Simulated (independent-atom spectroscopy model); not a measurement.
## X-ray reflectivity of Hf / MgO

Calculated: specular X-ray reflectivity by Parratt recursion with Névot-Croce roughness and Henke factors; no beam divergence or background; θ is the grazing angle of incidence, not 2θ. Photon energy 10000 eV; layers from the top.

| layer | density (g/cm³) | thickness (nm) | roughness of its top (nm) |
| --- | --- | --- | --- |
| Hf | 11.44 | 4.6 | 0.84 |
| MgO | 3.58 | substrate | 1 |

```
θ (°)  log₁₀ R
  0.1    -0.05
 0.15    -0.08
  0.2    -0.13
 0.25    -0.40
  0.3    -0.60
 0.35    -0.81
  0.4    -1.02
 0.45    -1.26
  0.5    -1.51
 0.55    -1.78
  0.6    -2.08
 0.65    -2.41
  0.7    -2.78
 0.75    -3.18
  0.8    -3.57
 0.85    -3.86
  0.9    -3.95
 0.95    -3.97
    1    -4.00
 1.05    -4.07
  1.1    -4.17
 1.15    -4.32
  1.2    -4.49
 1.25    -4.70
  1.3    -4.93
 1.35    -5.19
  1.4    -5.46
 1.45    -5.75
  1.5    -6.02
 1.55    -6.27
  1.6    -6.48
 1.65    -6.66
  1.7    -6.81
 1.75    -6.97
  1.8    -7.15
 1.85    -7.33
  1.9    -7.54
 1.95    -7.77
    2    -8.01
 2.05    -8.26
```

The reflectivity stays below one half from 0.25° on. Away from its ends the grid shows no minima deeper than 0.02 in log₁₀ R, and log₁₀ R is -8.3 at 2.05°.
